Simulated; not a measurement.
Method: PBEsol, scalar-relativistic; no spin polarisation; PAW, 600 eV, 8×8×6 k-mesh, Gaussian smearing of 0.05 eV. The datasets are the program's generated set soft_2.

The calculation on XAs, where X is one element, gave:

```
Space group                                           : Cmcm (No. 63)
Conventional cell                                     : a = 4.176 Å, b = 11.939 Å, c = 4.805 Å, α = 90.00°, β = 90.00°, γ = 90.00°
Volume                                                : 29.95 Å³/atom
Band gap                                              : zero (semimetal)
Density of states at the Fermi level                  : about 0.05 states/(eV·atom) (so small a value isn't resolved on this mesh)
f electrons (orthogonalised atomic orbitals)          : X 0.47
Formation energy from the elements (0 K, uncorrected) : -1.30 eV/atom
```

Sites: X on 4c, As on 4c.

Which element is X?
A. Ac
B. Ra
C. Th
D. Fr

A. X is Ac, so the compound is AcAs.

This is a trial structure made by placing the elements on a prototype's sites, so it needn't be the stable form.

For elements this heavy, spin–orbit coupling would shift levels and gaps; it isn't included here.

Timing: the PBEsol single point behind this (4 atoms in its input) needed 47 s on 4 threads of Arm Neoverse V2, with a peak memory of 1.8 GiB. The command was `dft run input.yaml --threads 4 --pin off --max-ram 4096MiB --backend cpu --events-out ev --progress --plain --runs-dir out`. The host was shared, and the program was a development build.
